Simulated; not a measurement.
A plane-wave DFT run (scalar-relativistic PAW potentials unless the input names others): input and command.

```yaml
crystal:
  lattice:
    - [3.79108689, 0.0, 0.0]
    - [0.0, 3.79108689, 0.0]
    - [0.0, 0.0, 3.849711945]
  atoms:
    - { symbol: Li, position: [0.0, 0.5, 0.5] }
    - { symbol: Li, position: [0.5, 0.0, 0.5] }
    - { symbol: Li, position: [0.5, 0.5, 0.0] }
    - { symbol: Cl, position: [0.0, 0.0, 0.0] }
    - { symbol: O, position: [0.5, 0.5, 0.5] }
basis:
  ecutwfc: 420
kpoints:
  mp_grid: { grid: [6, 6, 6], shift: [0.5, 0.5, 0.5] }
hamiltonian:
  xc: pbe
scf:
  occupations: { method: gaussian, width: 0.05 }
output:
  forces: true
  eigenvalues: true
  stress: true
```

```bash
dft run input.yaml --threads 1 --pin off --max-ram 1228MiB --backend cpu --events-out ev --progress --plain --runs-dir out
```

Abridged log:
```
Pseudopotentials: kind: paw
Pseudopotential: Li, paw, valence charge 3, recommended cutoff 420 eV (normal)
Pseudopotential: Cl, paw, valence charge 7, recommended cutoff 420 eV (normal)
Pseudopotential: O, paw, valence charge 6, recommended cutoff 420 eV (normal)
Functional definition: PBE
Crystal: 5 atoms, lattice volume = 55.329 Å³
Basis set: ecut = 420 eV, 1061 PW (Γ), exchange–correlation on 54×54×54 points (8 copies of the dense FFT grid, shifted against one another)
Bands: 16, of which v1, the nominal top of the filled ones, is band 11 counted from 1 (10 counted from 0)
Symmetry: 16 space group operations
Space group: P4/mmm (ITA 123), of the structure as read, at distance tolerance 3.8e-5 Å
k-points: 18 of 216
Initial density: superposition of atomic densities (neutral atoms: chi_scale 0, normalization atom), corrected by the library's trained network
Initial wavefunctions: pseudopotential atomic-orbital guess
Functional: x = pbe(κ = 0.804, μ = 0.21951497), c = pbe(β = 0.06672455)
SCF iter   1: F=—  HF=-2267.589362 eV  |F-HF|=—  |Δ(HF+E_count)|=         —  Δρ=1.03e-3  dr2=4.45e-4  ethr=1.77e-3  ⟨swp⟩=5.7  Hψ=1517  notcnv=0
SCF iter   2: F=—  HF=-2267.588640 eV  |F-HF|=—  |Δ(HF+E_count)|=   7.21e-4  Δρ=3.69e-4  dr2=5.35e-5  ethr=2.02e-6  ⟨swp⟩=2.7  Hψ=564  notcnv=0
SCF iter   3: F=—  HF=-2267.588921 eV  |F-HF|=—  |Δ(HF+E_count)|=   2.81e-4  Δρ=1.50e-4  dr2=5.87e-6  ethr=2.43e-7  ⟨swp⟩=2.0  Hψ=378  notcnv=0
automatic band count: iteration 3 solves 15 bands in place of 16: the levels show a gap, and the empty bands left out lie too high to hold charge; the band table lists the bands solved (type scf.n_extra_bands for more)
SCF iter   4: F=—  HF=-2267.588943 eV  |F-HF|=—  |Δ(HF+E_count)|=   2.21e-5  Δρ=3.59e-5  dr2=4.78e-7  ethr=2.67e-8  ⟨swp⟩=2.0  Hψ=390  notcnv=0
SCF iter   5: F=-2267.588944 eV  HF=-2267.588944 eV  |F-HF|=2.50e-9  |Δ(HF+E_count)|=   1.15e-6  Δρ=5.70e-6  dr2=1.11e-8  ethr=2.17e-9  ⟨swp⟩=2.0  Hψ=414  notcnv=0
SCF iter   6: F=-2267.588944 eV  HF=-2267.588944 eV  |F-HF|=1.31e-10  |Δ(HF+E_count)|=   2.16e-9  Δρ=4.88e-7  dr2=1.01e-10  ethr=5.03e-11  ⟨swp⟩=2.0  Hψ=786  notcnv=0
SCF 1 converged in 6 iterations: F = -2267.588944 eV  dr2 = 1.01e-10
SCF converged after 6 iterations
Free energy (F): -2267.588944 eV
Harris-Foulkes:  -2267.588944 eV  (|F-HF|=1.31e-10)
Internal energy: -2267.588944 eV  (E = F + TS)
E sigma→0 (E₀):  -2267.588944 eV
Fermi energy:    6.230813 eV
--- Forces (eV/Å), atoms counted from 1 ---
  atom   1  Li     0.00000000     0.00000000     0.00000000
  atom   2  Li     0.00000000     0.00000000     0.00000000
  atom   3  Li     0.00000000     0.00000000     0.00000000
  atom   4  Cl     0.00000000     0.00000000     0.00000000
  atom   5  O      0.00000000     0.00000000     0.00000000
--- Stress (GPa, compression-positive) ---
        3.873405       0.000000       0.000000
        0.000000       3.873405       0.000000
        0.000000       0.000000       2.712694
  P = ⅓ Tr σ = 3.4865 GPa (34.865 kbar)
```

Apart from outputs and empty bands, the input differs from a reference run on usual settings in kpoints.mp_grid.shift: not typed → [0.5, 0.5, 0.5]. The reference, at the same geometry (not necessarily relaxed), gave pressure 3.49 GPa, largest force 0.000 eV/Å, gap on the mesh 4.83 eV. This run converged in 6 SCF iterations (reference: 6) with an energy at zero smearing 0.03 meV/atom below the reference's, pressure 3.49 GPa, largest force 0.000 eV/Å, gap on the mesh 5.35 eV.

Run times: 3 timed runs behind this (inputs of 5 atoms) took 1.3 to 2.5 s of wall time each, on one thread (processor not recorded). The program was a development build.
